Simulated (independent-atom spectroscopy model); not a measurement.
**Ion backscattering of Er₃BeCrS₇**

Material: Er₃BeCrS₇, density 5.561 g/cm³ (from a DFT-relaxed cell). Calculated for a thin film: kinematic factor at the mean atomic weight, Rutherford cross section in the laboratory frame with L'Ecuyer screening, area = atoms × cross section. Energy loss, isotope splitting and nuclear resonances are left out, resolution is ideal, and atoms about as light as the ion give no peak.

Conditions: 1.5 MeV ⁴He ions, scattering angle 120°.

| energy (keV) | assignment | relative intensity | kinematic factor | cross section (b/sr) |
| --- | --- | --- | --- | --- |
| 353 | Be | 0.091 | 0.2356 | 0.0508 |
| 1029 | S | 12.9 | 0.6861 | 1.03 |
| 1190 | Cr | 4.2 | 0.7934 | 2.33 |
| 1396 | Er | 100.0 | 0.9307 | 18.6 |

Task: How do the shares of the listed intensity compare with the atomic fractions?

Result: Er: 85.3 % of the intensity, 25.0 % of the atoms; S: 11.0 % of the intensity, 58.3 % of the atoms; Cr: 3.6 % of the intensity, 8.3 % of the atoms; Be: 0.1 % of the intensity, 8.3 % of the atoms. The Rutherford cross section grows roughly as Z².
